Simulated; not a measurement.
LaCl₃:
```yaml
crystal:
  lattice:
    - [7.54763, 0.00000, 0.00000]
    - [-3.77381, 6.53644, 0.00000]
    - [0.00000, 0.00000, 4.37909]
  atoms:
    - { symbol: La, position: [0.66667, 0.33333, 0.75000] }
    - { symbol: La, position: [0.33333, 0.66667, 0.25000] }
    - { symbol: Cl, position: [0.61030, 0.69652, 0.75000] }
    - { symbol: Cl, position: [0.38970, 0.30348, 0.25000] }
    - { symbol: Cl, position: [0.91378, 0.61030, 0.25000] }
    - { symbol: Cl, position: [0.08622, 0.38970, 0.75000] }
    - { symbol: Cl, position: [0.30348, 0.91378, 0.75000] }
    - { symbol: Cl, position: [0.69652, 0.08622, 0.25000] }
```

Relaxed with DFT-r²SCAN with PAW potentials. Indices refer to the conventional cell of P6_3/m, a = 7.5476 Å, b = 7.5476 Å, c = 4.3791 Å, α = 90.00°, β = 90.00°, γ = 120.00°.

**Question.** Simulate the powder diffraction pattern (Mo Kα, λ = 0.71073 Å; lines above 1 %) up to 2θ = 45°.

**Answer.** Simulated powder pattern, Mo Kα, λ = 0.71073 Å (kinematic, ideal powder, no thermal factors, no anomalous dispersion; the 30 strongest lines at most, above 1 %, up to 2θ = 45°):

```json
[
 {"2θ (°)": "6.23", "d (Å)": "6.536", "I/Imax (%)": "99", "hkl": "(1 0 -1 0)"},
 {"2θ (°)": "10.81", "d (Å)": "3.774", "I/Imax (%)": "39", "hkl": "(1 1 -2 0)"},
 {"2θ (°)": "11.21", "d (Å)": "3.638", "I/Imax (%)": "63", "hkl": "(1 0 -1 1)"},
 {"2θ (°)": "12.48", "d (Å)": "3.268", "I/Imax (%)": "17", "hkl": "(2 0 -2 0)"},
 {"2θ (°)": "14.28", "d (Å)": "2.859", "I/Imax (%)": "28", "hkl": "(1 1 -2 1)"},
 {"2θ (°)": "15.60", "d (Å)": "2.619", "I/Imax (%)": "100", "hkl": "(2 0 -2 1)"},
 {"2θ (°)": "16.54", "d (Å)": "2.471", "I/Imax (%)": "18", "hkl": "(2 1 -3 0)+(1 2 -3 0)"},
 {"2θ (°)": "18.68", "d (Å)": "2.190", "I/Imax (%)": "23", "hkl": "(0002)"},
 {"2θ (°)": "18.77", "d (Å)": "2.179", "I/Imax (%)": "38", "hkl": "(3 0 -3 0)"},
 {"2θ (°)": "19.01", "d (Å)": "2.152", "I/Imax (%)": "83", "hkl": "(2 1 -3 1)+(1 2 -3 1)"},
 {"2θ (°)": "19.71", "d (Å)": "2.076", "I/Imax (%)": "12", "hkl": "(1 0 -1 2)"},
 {"2θ (°)": "21.63", "d (Å)": "1.894", "I/Imax (%)": "15", "hkl": "(1 1 -2 2)"},
 {"2θ (°)": "21.71", "d (Å)": "1.887", "I/Imax (%)": "9.6", "hkl": "(2 2 -4 0)"},
 {"2θ (°)": "22.53", "d (Å)": "1.819", "I/Imax (%)": "7.3", "hkl": "(2 0 -2 2)"},
 {"2θ (°)": "22.61", "d (Å)": "1.813", "I/Imax (%)": "9.2", "hkl": "(3 1 -4 0)+(1 3 -4 0)"},
 {"2θ (°)": "24.50", "d (Å)": "1.675", "I/Imax (%)": "16", "hkl": "(1 3 -4 1)+(3 1 -4 1)"},
 {"2θ (°)": "25.05", "d (Å)": "1.639", "I/Imax (%)": "11", "hkl": "(2 1 -3 2)+(1 2 -3 2)"},
 {"2θ (°)": "26.61", "d (Å)": "1.544", "I/Imax (%)": "27", "hkl": "(3 0 -3 2)"},
 {"2θ (°)": "28.79", "d (Å)": "1.429", "I/Imax (%)": "8.5", "hkl": "(2 2 -4 2)"},
 {"2θ (°)": "28.85", "d (Å)": "1.426", "I/Imax (%)": "15", "hkl": "(4 1 -5 0)+(1 4 -5 0)"},
 {"2θ (°)": "29.01", "d (Å)": "1.419", "I/Imax (%)": "35", "hkl": "(2 3 -5 1)+(3 2 -5 1)"},
 {"2θ (°)": "29.49", "d (Å)": "1.396", "I/Imax (%)": "8.3", "hkl": "(3 1 -4 2)+(1 3 -4 2)"},
 {"2θ (°)": "30.93", "d (Å)": "1.333", "I/Imax (%)": "14", "hkl": "(2 0 -2 3)"},
 {"2θ (°)": "32.85", "d (Å)": "1.257", "I/Imax (%)": "16", "hkl": "(2 1 -3 3)+(1 2 -3 3)"},
 {"2θ (°)": "32.96", "d (Å)": "1.253", "I/Imax (%)": "8.5", "hkl": "(5 0 -5 1)"},
 {"2θ (°)": "34.60", "d (Å)": "1.195", "I/Imax (%)": "17", "hkl": "(4 1 -5 2)+(1 4 -5 2)"},
 {"2θ (°)": "34.78", "d (Å)": "1.189", "I/Imax (%)": "11", "hkl": "(4 2 -6 1)+(2 4 -6 1)"},
 {"2θ (°)": "36.53", "d (Å)": "1.134", "I/Imax (%)": "13", "hkl": "(5 1 -6 1)+(1 5 -6 1)"},
 {"2θ (°)": "39.72", "d (Å)": "1.046", "I/Imax (%)": "13", "hkl": "(2 3 -5 3)+(3 2 -5 3)"},
 {"2θ (°)": "42.89", "d (Å)": "0.972", "I/Imax (%)": "6.8", "hkl": "(1 6 -7 1)+(6 1 -7 1)"}
]
```

The first step of the workflow began from a Materials Project structure, measured or hypothetical; the Crystallography Open Database copy checked does not list it. Its standing as an ambient phase is unchecked. Symmetry was held in the r²SCAN relaxation; whether a distortion lowers the energy is not shown. Scalar-relativistic: spin–orbit coupling is off unless named, which matters more the heavier the elements.

Potentials: the later of the program's two PAW sets.
